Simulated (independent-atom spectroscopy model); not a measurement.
Calculated thin-foil intensities (RBEB ionisation, xraylib yields and rates) for an ideal detector. Only a fixed set of main lines is modelled (Kα, Kβ; from Sc Lℓ, Lη, Lα, Lβ1-4,6,15, Lγ1-3; from Gd Mα and Mβ, which are rough), and Siegbahn partners within 80 eV are merged at their weighted mean. Lines under 0.5 % are left out. Conditions: 200 keV beam, spectrum up to 20 keV.

Q: Every element of the compound shows at least one peak. Which elements are present, and in what ratio?

```tsv
energy (keV)	relative intensity
0.525	58.9
0.677	100.0
1.837	94.5
1.901	29.3
7.604	1.8
8.646	37.8
9.845	2.4
10.010	16.1
10.159	2.9
10.274	6.8
11.685	3.0
12.050	1.3
```

In this model the signal per atom, relative to the largest, is 0.312 for the peak at 0.525, 0.353 for the peak at 0.677, 1.00 for the peak at 1.837.

A: ReO₂F₃. Assignments: 0.525 O Kα1,2, 0.677 F Kα1,2, 1.837 Re Mα1,2, 1.901 Re Mβ, 7.604 Re Lℓ, 8.646 Re Lα1,2, 9.845 Re Lβ4, 10.010 Re Lβ1, 10.159 Re Lβ3, 10.274 Re Lβ2,15, 11.685 Re Lγ1, 12.050 Re Lγ2,3. Intensity over signal per atom gives O 58.9/0.312 ≈ 190, F 100.0/0.353 ≈ 280, Re 94.5/1.00 ≈ 95, in the ratio 2 : 3 : 1.
